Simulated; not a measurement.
A generated cell, not matched to a known phase here, of SrMg₂: I4/mmm (No. 139), tI6; a = b = 3.8595 Å, c = 12.7725 Å, α = β = γ = 90.00°; Sr 2a (0.000, 0.000, 0.000); Mg 4e (0.000, 0.000, 0.309). All values below come from r2SCAN (plane waves to 500 eV, PAW, scalar-relativistic). Element references, the lowest calculated here: Mg (P6₃/mmc), Sr (fcc, relaxed to a slightly distorted Fmmm cell).

**Question.** Estimate the formation energy of this I4/mmm form of SrMg2 from the elements that r2SCAN returns for this input.

**Answer.** -0.02 eV/atom.

A lower structure of this composition may exist.

Static energies, no anion corrections, no zero-point energy. Values are rounded to 0.01 eV/atom. Not shown to be the ambient phase of their composition (a lower form may be missing, and a cell relaxed within its start's symmetry can be a saddle point): SrMg2 (I4/mmm). The compounds carry no spin polarisation.
